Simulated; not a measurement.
Problem. SiNi₂ in space group P6_3/mmc (No. 194; Si on 2d, Ni on 2c, Ni on 2a) is relaxed with DFT-PBE with PAW potentials. What lattice parameters of the conventional cell result?

Solution. a = 3.912 Å, c = 4.991 Å.

Problem. Is it a metal or does it have a gap at this level?

Solution. No gap at this level.

The workflow started from a Materials Project entry (that database holds measured and hypothetical structures alike); the Crystallography Open Database files this formula in space group No. 194, but the cells were not matched. Whether it is the stable phase at ambient conditions was not checked. The cell was relaxed with PBE under the symmetry of its start; its stability against distortions is not shown here. No spin polarisation was allowed.

Potentials: the later of the program's two PAW sets.
